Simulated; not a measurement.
SnS2:
```
CELL_PARAMETERS angstrom
      3.66271     0.00000     0.00000
     -1.83135     3.17200     0.00000
      0.00000     0.00000     6.00770
ATOMIC_POSITIONS crystal
  Sn 0.00000 0.00000 0.00000
  S  0.33333 0.66667 0.24334
  S  0.66667 0.33333 0.75666
```

Relaxed with r²SCAN+D4. Independent-particle spectrum: no excitons, no local fields, no scissors shift; 0.1 eV broadening; ε₁ of the summed bands alone.

### Question
Tabulate the dielectric function from plane-wave PAW r²SCAN+D4.

### Answer


```csv
E (eV),ε₁ xx,ε₂ xx,ε₁ zz,ε₂ zz
0.0,7.57,0.00,6.79,0.00
0.4,7.61,0.00,6.83,0.00
0.8,7.74,0.00,6.96,0.00
1.2,7.97,0.00,7.20,0.00
1.6,8.36,0.00,7.61,0.00
2.0,9.02,0.00,8.44,0.00
2.4,10.15,0.65,11.01,1.75
2.8,10.86,1.76,8.20,4.48
3.2,11.52,3.19,7.20,4.18
3.6,11.21,3.36,6.29,2.98
4.0,13.71,5.05,7.07,2.95
4.4,13.81,12.34,7.70,3.11
4.8,4.88,13.77,7.75,3.89
5.2,6.61,8.87,8.53,4.37
5.6,5.26,14.42,10.93,6.03
6.0,0.47,15.59,11.01,10.65
6.4,-2.74,10.00,7.52,13.93
6.8,-1.53,9.17,2.01,14.44
7.2,-3.85,7.69,-2.90,12.61
7.6,-2.91,5.43,-3.92,8.60
8.0,-3.13,4.45,-4.87,5.27
8.4,-2.38,3.03,-2.54,4.04
8.8,-0.53,2.92,-1.14,3.70
9.2,-0.48,4.40,-1.12,3.99
9.6,-2.49,4.70,-1.24,4.48
10.0,-2.15,3.24,-2.01,3.99
10.4,-2.16,2.94,-2.09,3.60
10.8,-2.15,2.39,-2.74,3.34
11.2,-1.82,1.95,-2.34,2.19
11.6,-1.62,1.76,-1.97,1.67
12.0,-1.61,1.59,-1.62,1.57
```

### Question
From ε at 4.2 eV (xx: 15.53 + 7.90i), find n, k, the normal reflectivity and the absorption coefficient.

### Answer
n = 4.06, k = 0.973, R = 39 %, α = 2kE/ħc = 410000 cm⁻¹.

With all bands, ε∞ without local fields is 7.65 (xx = yy), 6.88 (zz).

Space group P-3m1 (CdI2 type). Symmetry was held in the r²SCAN+D4 relaxation; of distortions, only those at the zone centre were tested. Spin–orbit coupling is left out wherever it is not named.

Potentials: the later of the program's two PAW sets.
